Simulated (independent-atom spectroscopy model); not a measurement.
Simulated ion backscattering from a thin film (Rutherford cross sections with L'Ecuyer screening, mean atomic weights, no energy loss or resonances); ideal resolution, and atoms about as light as the ion give no peak. Conditions: 2 MeV ⁴He ions, scattering angle 170°.

Question: Which composition gives this spectrum?

```csv
energy (keV),relative intensity
725,2.6
1215,3.8
1852,100.0
```

In this model the signal per atom, relative to the largest, is 0.00853 for the peak at 725, 0.0375 for the peak at 1215, 1.00 for the peak at 1852.

A. Pb₃SO₆
B. Pb₂SO₅
C. PbSO₄
D. PbSO₃

Answer: D. Assignments: 725 O, 1215 S, 1852 Pb. Intensity over signal per atom gives O 2.6/0.00853 ≈ 300, S 3.8/0.0375 ≈ 100, Pb 100.0/1.00 ≈ 100, in the ratio 3 : 1 : 1.
